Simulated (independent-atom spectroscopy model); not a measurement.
**X-ray reflectivity of GaN / Si**

Model calculation of the specular X-ray reflectivity by Parratt recursion with Névot-Croce roughness and Henke factors; no beam divergence or background; θ is the grazing angle of incidence, not 2θ. Photon energy 17479.3 eV; layers from the top.

| layer | density (g/cm³) | thickness (nm) | roughness of its top (nm) |
| --- | --- | --- | --- |
| GaN | 5.25 | 2.74 | 0.52 |
| Si | 2.33 | substrate | 0.77 |

| θ (°) | log₁₀ R |
| --- | --- |
| 0.1 | -0.05 |
| 0.15 | -1.13 |
| 0.2 | -1.55 |
| 0.25 | -1.88 |
| 0.3 | -2.17 |
| 0.35 | -2.46 |
| 0.4 | -2.75 |
| 0.45 | -3.05 |
| 0.5 | -3.36 |
| 0.55 | -3.69 |
| 0.6 | -4.03 |
| 0.65 | -4.36 |
| 0.7 | -4.64 |
| 0.75 | -4.86 |
| 0.8 | -5.02 |
| 0.85 | -5.15 |
| 0.9 | -5.28 |
| 0.95 | -5.43 |
| 1 | -5.59 |
| 1.05 | -5.78 |
| 1.1 | -5.98 |
| 1.15 | -6.19 |
| 1.2 | -6.42 |
| 1.25 | -6.64 |
| 1.3 | -6.87 |
| 1.35 | -7.10 |
| 1.4 | -7.33 |
| 1.45 | -7.55 |
| 1.5 | -7.77 |
| 1.55 | -7.99 |
| 1.6 | -8.22 |
| 1.65 | -8.45 |
| 1.7 | -8.69 |
| 1.75 | -8.93 |

The reflectivity stays below one half from 0.15° on. Away from its ends the grid shows no minima deeper than 0.02 in log₁₀ R, and log₁₀ R is -8.9 at 1.75°.
